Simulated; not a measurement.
**CdTe: computed property card**

CdTe:
```
CdTe
1.0
   12.13039     0.00000     0.00000
    0.00000     4.27498     0.00000
    0.00000     0.00000     4.27567
Cd Te
4 4
Direct
  0.12501   0.25000   0.24988
  0.37499   0.75000   0.74988
  0.87499   0.75000   0.75012
  0.62501   0.25000   0.25012
  0.87501   0.25000   0.25008
  0.62499   0.75000   0.75008
  0.12499   0.75000   0.74992
  0.37501   0.25000   0.24992
```

Space group I4/mmm (No. 139), nearly rock salt; conventional cell a = 4.275 Å, b = 4.275 Å, c = 6.065 Å, α = 90.00°, β = 90.00°, γ = 90.00°.

Method: plane-wave PAW r²SCAN+D4. Structure relaxed to zero pressure with the same functional. Other levels are named where they apply.

Cell and energy:

- Volume per atom: 27.72 Å³
- Density: 7.19 g/cm³
- Formation energy from the elements (no fitted shifts): -0.40 eV/atom

Electronic structure:

- Electronic character = metallic (no gap)
- Density of states at the Fermi level = 0.38 states/eV per atom (mean over ±0.08 eV)
- Gap with spin–orbit coupling = none (metallic)

Mechanics:

- Bulk modulus (Birch–Murnaghan fit) = 55.4 GPa
- Pressure derivative B′ = 4.8

Charges:

- Bader charges: Cd +0.68, Te -0.68 e

The start of the workflow was typed in or built on a structure type; the Crystallography Open Database files this formula in space group No. 225, but the cells were not matched. It is not the phase usual at ambient conditions (space group No. 216). The cell lies within 0.08 Å of space group Fm-3m (rock salt), so the lower symmetry may be a remainder of the relaxation. The cell was relaxed with r²SCAN+D4 under the symmetry of its start; its stability against distortions is not shown here. Point labels and valley counts follow the cell and symmetry of the run, lower than the named group. The references are the lowest solids computed at this level, not always the standard phases. Spin–orbit coupling is left out wherever it is not named.

Potentials: the later of the program's two PAW sets.
